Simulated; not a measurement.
Two inputs for HfO2 with Au replacing Hf

Cell: a supercell of HfO2 (baddeleyite type, P2_1/c) built from a structure deposited in the COD, with all atoms left at the host's positions.

```yaml
crystal:
  lattice:
    - [-5.97666, 5.18570, 5.21387]
    - [4.25934, -5.18570, 5.21387]
    - [5.97666, 5.18570, -5.21387]
  atoms:
    - { symbol: Au, position: [0.12385, 0.24175, 0.15760] }
    - { symbol: Hf, position: [0.62385, 0.74175, 0.15760] }
    - { symbol: Hf, position: [0.62385, 0.24175, 0.65760] }
    - { symbol: Hf, position: [0.12385, 0.74175, 0.65760] }
    - { symbol: Hf, position: [0.41585, 0.50825, 0.63210] }
    - { symbol: Hf, position: [0.91585, 0.00825, 0.63210] }
    - { symbol: Hf, position: [0.91585, 0.50825, 0.13210] }
    - { symbol: Hf, position: [0.41585, 0.00825, 0.13210] }
    - { symbol: Hf, position: [0.87615, 0.75825, 0.84240] }
    - { symbol: Hf, position: [0.37615, 0.25825, 0.84240] }
    - { symbol: Hf, position: [0.37615, 0.75825, 0.34240] }
    - { symbol: Hf, position: [0.87615, 0.25825, 0.34240] }
    - { symbol: Hf, position: [0.58415, 0.49175, 0.36790] }
    - { symbol: Hf, position: [0.08415, 0.99175, 0.36790] }
    - { symbol: Hf, position: [0.08415, 0.49175, 0.86790] }
    - { symbol: Hf, position: [0.58415, 0.99175, 0.86790] }
    - { symbol: O, position: [0.61910, 0.46440, 0.60340] }
    - { symbol: O, position: [0.11910, 0.96440, 0.60340] }
    - { symbol: O, position: [0.11910, 0.46440, 0.10340] }
    - { symbol: O, position: [0.61910, 0.96440, 0.10340] }
    - { symbol: O, position: [0.13900, 0.28560, 0.40470] }
    - { symbol: O, position: [0.63900, 0.78560, 0.40470] }
    - { symbol: O, position: [0.63900, 0.28560, 0.90470] }
    - { symbol: O, position: [0.13900, 0.78560, 0.90470] }
    - { symbol: O, position: [0.38090, 0.53560, 0.39660] }
    - { symbol: O, position: [0.88090, 0.03560, 0.39660] }
    - { symbol: O, position: [0.88090, 0.53560, 0.89660] }
    - { symbol: O, position: [0.38090, 0.03560, 0.89660] }
    - { symbol: O, position: [0.86100, 0.71440, 0.59530] }
    - { symbol: O, position: [0.36100, 0.21440, 0.59530] }
    - { symbol: O, position: [0.36100, 0.71440, 0.09530] }
    - { symbol: O, position: [0.86100, 0.21440, 0.09530] }
    - { symbol: O, position: [0.33915, 0.21045, 0.20290] }
    - { symbol: O, position: [0.83915, 0.71045, 0.20290] }
    - { symbol: O, position: [0.83915, 0.21045, 0.70290] }
    - { symbol: O, position: [0.33915, 0.71045, 0.70290] }
    - { symbol: O, position: [0.49245, 0.53955, 0.87870] }
    - { symbol: O, position: [0.99245, 0.03955, 0.87870] }
    - { symbol: O, position: [0.99245, 0.53955, 0.37870] }
    - { symbol: O, position: [0.49245, 0.03955, 0.37870] }
    - { symbol: O, position: [0.66085, 0.78955, 0.79710] }
    - { symbol: O, position: [0.16085, 0.28955, 0.79710] }
    - { symbol: O, position: [0.16085, 0.78955, 0.29710] }
    - { symbol: O, position: [0.66085, 0.28955, 0.29710] }
    - { symbol: O, position: [0.50755, 0.46045, 0.12130] }
    - { symbol: O, position: [0.00755, 0.96045, 0.12130] }
    - { symbol: O, position: [0.00755, 0.46045, 0.62130] }
    - { symbol: O, position: [0.50755, 0.96045, 0.62130] }
```

Atom numbers follow the list; atoms alike are taken as one site, whose name carries the number of the first.

Reference run. Method: Kohn–Sham DFT, PBE, plane waves and PAW, scalar-relativistic, 420 eV cutoff, Γ-centred 3×3×3 k-points, Fermi–Dirac smearing 0.01 eV, cell charge -1.

Question: The input is changed as follows: `magnetization`: not typed → {spin_polarized: true}. What happens to V_zz (10²¹ V/m²) and η?

Answer: 

| site | atom | V_zz reference | η reference | V_zz changed | η changed |
| --- | --- | --- | --- | --- | --- |
| Au | 1 | -27.2 | 0.52 | 17.54 | 0.43 |
| Hf6 | 6 | 12.05 | 0.71 | 11.87 | 0.76 |
| Hf7 | 7 | 12.27 | 0.22 | 12.43 | 0.23 |
| Hf8 | 8 | 11.29 | 0.59 | 11.44 | 0.55 |
| Hf9 | 9 | 13.38 | 0.37 | 13.49 | 0.43 |
| Hf14 | 14 | 12.73 | 0.35 | 12.79 | 0.26 |
| O21 | 21 | 3.06 | 0.19 | 2.23 | 0.24 |
| O25 | 25 | -1.15 | 0.46 | -1.49 | 0.37 |
| O32 | 32 | 4.72 | 0.19 | 4.35 | 0.19 |
| O33 | 33 | 9.46 | 0.31 | 8.77 | 0.33 |
| O38 | 38 | 8.07 | 0.22 | 6.77 | 0.26 |
| O46 | 46 | 4.64 | 0.60 | 5.71 | 0.51 |

The largest change of V_zz along a kept axis is on O38, from 8.07 to 6.77. The whole tensor moves most on Au, by 20.40 along its most changed direction. In per cent, |V_zz| changes by -1 to +1 on Hf, -27 to +23 on O (all sites that start above 2, bar those whose gradient vanishes or changes sign or whose main axis turns by over 40°). On Au the largest principal value lies along another axis in the second run, so the two V_zz can't be compared directly. The table leaves out 36 of the 48 sites, with |V_zz| up to 13.73; their tensors move by 0.38 at most along any direction. The statements above cover all sites. The changed run opens a gap. The absolute magnetisation of the cell goes from 0.0 to 2.1 μB. SCF iterations: 15 and 17. New warnings: given moment on shells, seeded moment not kept.

On the reference run: The run isn't spin-polarised, and a state with spin may lie lower. The defect repeats with the cell of 48 atoms, so it feels its images: sites between two images don't show the values beside a lone defect, and zeros or small values of η there can come from the images' arrangement. Hf and O carry a gradient in the pure host already, so the values there aren't the defect's effect alone. A uniform background compensates the cell's charge. The defect cell has no gap above 0.1 eV on its mesh, so the values can hang on the smearing and the k-mesh. Spin–orbit coupling is left out, which by the program's warning shifts gradients at and beside heavy atoms such as Au by some per cent, and by up to a factor of two. The cell keeps the host's lattice, and with the defect in it the PBE pressure is 6 GPa (in a charged cell this depends on the convention for the mean potential). The neighbours have not yet relaxed around the defect (largest force 2.8 eV/Å), and relaxing can change the values around it severalfold.

Timing: of two timed runs behind this (inputs of 48 atoms), the shorter took 4.3 min of wall time and the longer 17 min, on 4 threads of Arm Neoverse V2. Launch command: `dft run input.yaml --threads 4 --pin off --max-ram 10240MiB --backend cpu --events-out ev --progress --plain --runs-dir out`. The machines were shared with other jobs. The program was a development build.
